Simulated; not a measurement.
# Is this TePb₂Se structure stable?

It was reached by relaxing an invented guess, and it needn't be the stable form of this composition.

These are results of DFT PBE, scalar-relativistic, plane waves, PAW, not measurements. Plane waves to 420 eV, a 12×12×6 mesh through Γ for the 4-atom cell and 0.10 eV Gaussian smearing; no spin polarisation.

```
Te Pb Se
1.0
     4.43472    0.00000    0.00000
    -2.21736    3.84058    0.00000
     0.00000    0.00000    7.78588
Te Pb Se
1 2 1
Direct
  0.33333 0.66667 0.00000
  0.66667 0.33333 0.73668
  0.66667 0.33333 0.26332
  0.00000 0.00000 0.50000
```

The zero of energy is the elements' standard structures at the same level; no fitted shifts are applied.

Task: These tests were run: energy against the elements; phonons on a 2×2×1 q mesh. What do they show?

Result:

```json
{"test": "energy against the elements", "result": "−0.437 eV/atom"}
{"test": "phonons on a 2×2×1 q mesh", "result": "imaginary modes down to 32i cm⁻¹"}
```

It fails one test: phonons on a 2×2×1 q mesh. So it isn't even a local minimum.

These runs have no spin–orbit coupling, which can matter for Pb and Te. The reference forms of Se and Te are held partly by dispersion forces, which this level lacks. The run for the phonons used a 12×12×6 k mesh.

Wall-clock times, where recorded: PBE single point (8 atoms), 4.2 s; PBE cell relaxation (2 runs, 4 to 8 atoms), 23 to 51 s each; PBE phonon run, 5.4 min. They ran on 4 threads of Arm Neoverse V2. Each time covers all that its run computed. The hosts were shared, and the program was a development build.
